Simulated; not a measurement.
ZnGeP2 (chalcopyrite)

```xyz
8
Lattice="-2.7500 2.7500 5.4222 2.7500 -2.7500 5.4222 2.7500 2.7500 -5.4222" Properties=species:S:1:pos:R:3 pbc="T T T"
Zn     0.0000     2.7500     2.7111
Zn     0.0000     0.0000     0.0000
Ge     2.7500     0.0000     2.7111
Ge     0.0000     0.0000     5.4222
P      1.3750     1.3936    -1.3556
P      1.3750     1.3564     4.0667
P      4.1063     1.3750     1.3556
P     -1.3564     1.3750     6.7778
```

The slice is a (100) plane (indices of the conventional cell) through the point (0.250, 0.750, 0.500) (fractional), spanned by u = [101] and v = [110] in vectors of this cell: u (5.50 Å) and v (10.84 Å, at 90° to u). It covers one period; positions are fractions (u, v).

All values below come from PBE (plane waves to 420 eV, PAW, scalar-relativistic). k mesh 9×9×9. Inside the PAW spheres the values are not all-electron values, and peaks at nuclei hang on which shells count as valence. Relaxed ZnGeP2 has the space group of a phase filed in the COD or a table of measured cells, and wasn't matched to it further. ZnGeP2 was relaxed with its symmetry unable to fall.

Q: Sketch the electron localisation function (ELF) on this plane as a map.

A: 
```
|2694101496|
|6897424798|
|2479868974|
|0149626941|
|00262x2620|
|0037626730|
|2479868974|
|3498424894|
|0255101552|
|x032000230|
|0243000342|
|3488424884|
|2488434884|
|0034202430|
|00230x0320|
|0155202551|
|2489434984|
|6897424798|
|2673000376|
|x262000262|
```
Scale: ten equal steps from 0.01 (start of '0') to 0.55 (end of '9'), in the order '0123456789'. Values: electron localisation function (ELF). The map has 10 points along u (one character each, u = 0 at the left) and 20 along v (v = 0 in the bottom row). Points within 0.5 Å of a nucleus are blanked (x), as the pseudised field means little there.
